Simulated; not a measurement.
Sr$_{2}$SnO$_{4}$:
```
CELL_PARAMETERS angstrom
     -2.00641     2.00641     6.20258
      2.00641    -2.00641     6.20258
      2.00641     2.00641    -6.20258
ATOMIC_POSITIONS crystal
  Sr 0.64603 0.64603 0.00000
  Sr 0.35397 0.35397 0.00000
  Sn 0.00000 0.00000 0.00000
  O  0.83515 0.83515 0.00000
  O  0.16485 0.16485 0.00000
  O  0.50000 0.00000 0.50000
  O  0.00000 0.50000 0.50000
```

Tensor components refer to the Cartesian frame of this cell.

### Question
Give the high-frequency dielectric tensor and the Born effective charge tensors of the independent atoms from DFPT, DFT-LDA with PAW potentials.

### Answer

ε∞:
```
3.92  0.00  0.00
0.00  3.92  0.00
0.00  0.00  4.03
```
Z* of atom 1 (Sr), rows: field, columns: displacement, in e:
```
2.34  0.00  0.00
0.00  2.34  0.00
0.00  0.00  2.73
```
Z* of atom 3 (Sn), rows: field, columns: displacement, in e:
```
4.24  0.00  0.00
0.00  4.24  0.00
0.00  0.00  3.69
```
Z* of atom 4 (O), rows: field, columns: displacement, in e:
```
-1.93   0.00   0.00
 0.00  -1.93   0.00
 0.00   0.00  -2.84
```
Z* of atom 6 (O), rows: field, columns: displacement, in e:
```
-1.87   0.00   0.00
 0.00  -3.20   0.00
 0.00   0.00  -1.73
```

Space group I4/mmm. The first step of the workflow began from a Materials Project structure, measured or hypothetical; the Crystallography Open Database files this formula in space group No. 139, but the cells were not matched. Its standing as an ambient phase is unchecked. The LDA relaxation kept the symmetry of its start; of distortions, only those at the zone centre were tested. Scalar-relativistic: spin–orbit coupling is off unless named, which matters more the heavier the elements.

Potentials: the later of the program's two PAW sets.
